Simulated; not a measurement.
**Question.** Each is relaxed and computed with PBEsol in a plane-wave PAW code. Which is the only metal?
A) SiO2, P4_2/nmc (Si on 2a, O on 4d)
B) CaO, P4/nmm (Ca on 2c, O on 2a)
C) Co2Si, P4/nmm (Co on 2a, Co on 2c, Si on 2c)
D) SiGeC2, P-4m2 (Si on 1a, C on 2g, Ge on 1c)

**Answer.** C, Co2Si, P4/nmm (Co on 2a, Co on 2c, Si on 2c). Co2Si: metal; SiO2: gap 5.04 eV (indirect); CaO: gap 3.28 eV (indirect); SiGeC2: gap 1.38 eV (indirect). Spin orders computed, not proven ground states: Co2Si, P4/nmm (Co on 2a, Co on 2c, Si on 2c) ferromagnetic. Constructed cells (a structure type filled with these elements, in neither database checked): Co2Si, P4/nmm (Co on 2a, Co on 2c, Si on 2c); SiO2, P4_2/nmc (Si on 2a, O on 4d). Typed or built starts, not in the databases checked: CaO, P4/nmm (Ca on 2c, O on 2a); SiGeC2, P-4m2 (Si on 1a, C on 2g, Ge on 1c). Not the usual ambient phase: SiO2, P4_2/nmc (Si on 2a, O on 4d); CaO, P4/nmm (Ca on 2c, O on 2a). Unstable at this level: CaO, P4/nmm (Ca on 2c, O on 2a). All cells were relaxed under the symmetry of their starts (and spin orders); stability against distortions was not tested throughout. Scalar-relativistic: spin–orbit coupling is off unless named, which matters more the heavier the elements.

Potentials: the earlier of the program's two PAW sets. The files were generated under PBE; for other functionals the program regenerates the frozen cores, and for LDA and PBEsol the local potential too.
